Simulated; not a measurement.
Formation energies at 0 K from the unnamed program at the r²SCAN level (PAW), against the elements in the same set-up, with no fitted corrections:

```tsv
phase	ΔH_f (eV/atom)
NbRu3, Cu3Au type	-0.153
NbRu, L1₀ or tetragonal B2	-0.232
Nb3Ru, Fm-3m (Nb on 8c, Nb on 4b, Ru on 4a)	-0.234
```

Problem. Is Nb3Ru, Fm-3m (Nb on 8c, Nb on 4b, Ru on 4a) stable against these phases and the elements?

Solution. The lowest competing mixture is 0.50 NbRu + 0.50 Nb (fractions of atoms) at -0.116 eV/atom, so it lies 118 meV/atom below it and is stable within this set. The full set behind this holds at least three quarters of the ordered compounds of these elements in the selection from the Crystallography Open Database that was checked; others could change the result.

Standing as an ambient phase not checked: Nb3Ru, Fm-3m (Nb on 8c, Nb on 4b, Ru on 4a); NbRu3, Cu3Au type; NbRu, L1₀ or tetragonal B2. Perhaps ordered models of mixed-site phases: Nb3Ru, Fm-3m (Nb on 8c, Nb on 4b, Ru on 4a). All cells were relaxed under the symmetry of their starts (and spin orders); stability against distortions was not tested throughout. Rows with no word on spin ran without spin polarisation. Scalar-relativistic: spin–orbit coupling is off unless named, which matters more the heavier the elements.

Potentials: the later of the program's two PAW sets.

Formation energies count from the lowest solids of the elements computed at the same level, not from gases.
